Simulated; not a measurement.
Input file for the program:

Input:
```yaml
crystal:
  lattice:
    - [-1.9041837147, 1.9041837147, 4.4458086806]
    - [1.9041837147, -1.9041837147, 4.4458086806]
    - [1.9041837147, 1.9041837147, -4.4458086806]
  atoms:
    - { symbol: Li, position: [0.25, 0.75, 0.5] }
    - { symbol: Mg, position: [0.75, 0.25, 0.5] }
    - { symbol: B, position: [0.5, 0.5, 0.0] }
    - { symbol: N, position: [0.651229928, 0.651229928, 0.0] }
    - { symbol: N, position: [0.348770072, 0.348770072, 0.0] }
kpoints:
  mp_grid: { grid: [10, 10, 10] }
  band_path:
    path:
      - [[0.0, 0.0, 0.0], [0.0, 0.0, 0.5], [0.25, 0.25, 0.25], [0.0, 0.5, 0.0], [0.0, 0.0, 0.0], [0.5, 0.5, -0.5], [0.2958623351, 0.7041376649, -0.2958623351]]  # Γ-X-P-N-Γ-M-S
      - [[-0.2958623351, 0.2958623351, 0.2958623351], [0.0, 0.0, 0.0]]  # S_0-Γ
      - [[0.0, 0.0, 0.5], [-0.0917246701, 0.0917246701, 0.5]]  # X-R
      - [[0.5, 0.5, -0.0917246701], [0.5, 0.5, -0.5]]  # G-M
      - [VBM, CBM]
    npoints: 12
basis: { xc_grid: 2 }
hamiltonian:
  xc: pbe
  pseudopotentials: { kind: paw }
scf:
  n_extra_bands: 10
  convergence: { dr2_threshold: 0.0000000001 }
  occupations: { method: fixed }
checkpoint: { write: static.run }
output:
  forces: true
  stress: true
  eigenvalues: true
  cutoff_correction: 700 eV
  dos:
    e_range: [-15.0, 12.0]
    de: 0.05
    nscf_kmesh: { grid: [15, 15, 15] }
    projected: { site_lists: { cell: [B, Li, Mg, N] } }
```

Output (shortened):

```
Pseudopotential: Li, paw, valence charge 3
Pseudopotential: Mg, paw, valence charge 10
Pseudopotential: B, paw, valence charge 3
Pseudopotential: N, paw, valence charge 5
Functional definition: PBE
Crystal: 5 atoms, lattice volume = 64.481 Å³
Basis set: ecut = 420 eV, 1267 PW (Γ), exchange–correlation on 72×72×72 points (8 copies of the dense FFT grid, shifted against one another)
Bands: 23, of which v1, the nominal top of the filled ones, is band 13 counted from 1 (12 counted from 0)
Symmetry: 8 space group operations
Space group: I-4m2 (ITA 119), of the structure as read, at distance tolerance 4.0e-5 Å
k-points: 102 of 1000 (time reversal used)
SCF iter   1: F=—  HF=-3057.056560 eV  |F-HF|=—  |Δ(HF+E_count)|=         —  Δρ=1.93e-3  dr2=2.76e-3  ethr=1.77e-3  ⟨swp⟩=5.0  Hψ=9583  notcnv=0  defer=777
preconditioner: auto → none
SCF iter   2: F=—  HF=-3057.058135 eV  |F-HF|=—  |Δ(HF+E_count)|=   1.58e-3  Δρ=7.38e-4  dr2=4.23e-4  ethr=1.06e-5  ⟨swp⟩=2.6  Hψ=4039  notcnv=0  defer=816
SCF iter   3: F=—  HF=-3057.058905 eV  |F-HF|=—  |Δ(HF+E_count)|=   7.70e-4  Δρ=4.18e-4  dr2=1.13e-4  ethr=1.63e-6  ⟨swp⟩=2.1  Hψ=2821  notcnv=0  defer=816
SCF iter   4: F=—  HF=-3057.059244 eV  |F-HF|=—  |Δ(HF+E_count)|=   3.39e-4  Δρ=1.93e-4  dr2=3.42e-5  ethr=4.35e-7  ⟨swp⟩=2.4  Hψ=3001  notcnv=0  defer=816
SCF iter   5: F=—  HF=-3057.059275 eV  |F-HF|=—  |Δ(HF+E_count)|=   3.05e-5  Δρ=3.51e-5  dr2=6.24e-7  ethr=1.31e-7  ⟨swp⟩=2.0  Hψ=2681  notcnv=0  defer=538
SCF iter   6: F=—  HF=-3057.059276 eV  |F-HF|=—  |Δ(HF+E_count)|=   8.14e-7  Δρ=8.39e-6  dr2=2.40e-8  ethr=2.40e-9  ⟨swp⟩=2.0  Hψ=3108  notcnv=0  defer=410
SCF iter   7: F=—  HF=-3057.059276 eV  |F-HF|=—  |Δ(HF+E_count)|=   2.06e-8  Δρ=2.71e-6  dr2=2.25e-9  ethr=9.25e-11  ⟨swp⟩=2.0  Hψ=3134  notcnv=0  defer=415
SCF iter   8: F=—  HF=-3057.059276 eV  |F-HF|=—  |Δ(HF+E_count)|=   6.17e-9  Δρ=5.53e-7  dr2=8.21e-11  ethr=1.00e-12  ⟨swp⟩=9.2  Hψ=14561  notcnv=0
SCF iter   9: F=-3057.059276 eV  HF=-3057.059276 eV  |F-HF|=0.00e0  |Δ(HF+E_count)|=  5.91e-12  Δρ=9.27e-8  dr2=1.96e-12  ethr=1.00e-12  ⟨swp⟩=4.0  Hψ=6111  notcnv=0
SCF 1 converged in 9 iterations: F = -3057.059276 eV  dr2 = 1.96e-12
NSCF: frozen V_eff on 30 k-points
NSCF: frozen V_eff on 30 k-points
NSCF: frozen V_eff on 30 k-points
NSCF: frozen V_eff on 2 k-points
NSCF: frozen V_eff on 6 k-points
NSCF: frozen V_eff on 6 k-points
NSCF: frozen V_eff on 6 k-points
NSCF: frozen V_eff on 6 k-points
NSCF: frozen V_eff on 3 k-points
NSCF: frozen V_eff on 125 k-points
NSCF: frozen V_eff on 288 k-points
SCF converged after 9 iterations
Free energy (F): -3057.059276 eV
Harris-Foulkes:  -3057.059276 eV  (|F-HF|=0.00e0)
Internal energy: -3057.059276 eV  (E = F + TS)
E sigma→0 (E₀):  -3057.059276 eV
Estimated correction to a cutoff of 700 eV: -0.011418 eV
Fermi energy:    3.160578 eV
--- Per-component energies (eV) ---
  E_band       = -478.993447
  E_kinetic    = 410.093883
  E_local      = -2622.211074  (includes V_loc(G=0)·N_el)
  E_nonlocal   = 166.496546
  E_hartree    = 945.250423
  E_xc         = -192.787799
  E_vxc        = -242.801000  (∫ρ·V_xc dr)
  E_paw        = -646.678392  (= ΣΔE_a)
  E_vpaw       = -81.072804  (= ΣTr[D̂ρ^β])
  E_aug_tail   = 0.000221  (compensation charges beyond the density's cutoff)
  E_ewald      = -1117.223084
  E_smearing   =  0.000000  (= −TS)
  E_closure    =  0.000000  (closes the sum)
  Σ components = -3057.059276   (vs F -3057.059276, Δ=0.00e0)
  [band-id]    e_kinetic+e_local+e_nonlocal+2·e_hartree+e_vxc+e_vpaw+e_augmentation_tail = -478.993381   (vs E_band -478.993447, Δ=6.57e-5)
--- Forces (eV/Å), atoms counted from 1 ---
  atom   1  Li     0.00000000     0.00000000     0.00000000
  atom   2  Mg     0.00000000     0.00000000     0.00000000
  atom   3  B      0.00000000     0.00000000     0.00000000
  atom   4  N      0.00000000     0.00000000     0.00007667
  atom   5  N      0.00000000     0.00000000    -0.00007667
  max |Σ_I F_I| component: 3.12e-17 eV/Å
--- Stress (GPa, compression-positive) ---
       -0.000284       0.000000       0.000000
        0.000000      -0.000284       0.000000
        0.000000       0.000000      -0.005256
  P = ⅓ Tr σ = -0.0019 GPa (-0.019 kbar)
--- Band table (eV; the first three rows and the last of 102) ---
  k-point 0: bands = ["-70.3097", "-40.3722", "-37.1221", "-37.0404", "-37.0404", "-11.1878", "-10.1597", "-1.6171", "0.6453", "1.0518", "1.0518", "1.8078", "1.8078", "5.7828", "9.2408", "11.0103", "11.0103", "11.5746", "13.9209", "15.4134", "15.4134", "15.8532", "16.8186"]
  k-point 1: bands = ["-70.3096", "-40.3721", "-37.1221", "-37.0408", "-37.0407", "-11.1470", "-10.1688", "-1.5879", "0.4596", "0.8239", "0.9708", "1.7471", "1.9941", "6.2337", "9.5291", "10.5958", "10.6612", "12.2234", "14.0759", "14.8899", "14.9691", "15.6379", "16.3040"]
  k-point 2: bands = ["-70.3096", "-40.3718", "-37.1220", "-37.0416", "-37.0414", "-11.0381", "-10.1933", "-1.5076", "0.1712", "0.3599", "0.7464", "1.5957", "2.3049", "7.2268", "10.0413", "10.0748", "10.5147", "12.9688", "13.1410", "13.9533", "14.3923", "16.0453", "16.7795"]
  k-point 101: bands = ["-70.3097", "-40.3722", "-37.1222", "-37.0404", "-37.0404", "-10.7664", "-10.6423", "-0.8152", "-0.5069", "0.2605", "0.2605", "3.1606", "3.1606", "6.7201", "9.5368", "9.7235", "9.7235", "11.7677", "12.7302", "15.3213", "15.5251", "15.5251", "17.6435"]
```

Cost: roughly 60 core-seconds on shared cores.

The workflow started from a Materials Project entry (that database holds measured and hypothetical structures alike); the Crystallography Open Database copy checked does not list it. With Li and Mg taken as one species the cell has the higher symmetry I4/mmm, so it may be an ordered model of a mixed-site phase. Its standing as an ambient phase is unchecked. The PBE relaxation kept the symmetry of its start; its stability against distortions is not shown here.

Potentials: the later of the program's two PAW sets.

The program is a plane-wave DFT code.
